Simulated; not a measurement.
A starting guess for Hf₃Si:

```xyz
4
Lattice="0.0000 3.7448 3.7448 3.7448 0.0000 3.7448 3.7448 3.7448 0.0000" Properties=species:S:1:pos:R:3 pbc="T T T"
Si     0.0000     0.0000     0.0000
Hf     3.7448     3.7448     3.7448
Hf     1.8724     1.8724     1.8724
Hf     5.6172     5.6172     5.6172
```

**Question.** What pressure does DFT-PBEsol with PAW potentials find here?

**Answer.** -21.4 GPa.

**Question.** Cell and atoms are relaxed under the start's symmetry. What changes?

**Answer.** The volume shrinks by 28.9 % and the energy changes by -675 meV/atom; space group Fm-3m. Structure at the end of this first relaxation, on a coarse k-mesh:
```xyz
4
Lattice="0.0000 3.3431 3.3431 3.3431 0.0000 3.3431 3.3431 3.3431 0.0000" Properties=species:S:1:pos:R:3 pbc="T T T"
Si     0.0000     0.0000     0.0000
Hf     3.3431     3.3431     3.3431
Hf     1.6716     1.6716     1.6716
Hf     5.0147     5.0147     5.0147
```

A made-up cell: these elements were put on the sites of a structure type; neither database checked (COD, Materials Project) lists it. Whether it is the stable phase at ambient conditions was not checked. The cell was relaxed with PBEsol under the symmetry of its start; whether a distortion lowers the energy is not shown. No spin polarisation was allowed. Scalar-relativistic: spin–orbit coupling is off unless named, which matters more the heavier the elements.

Potentials: the later of the program's two PAW sets.
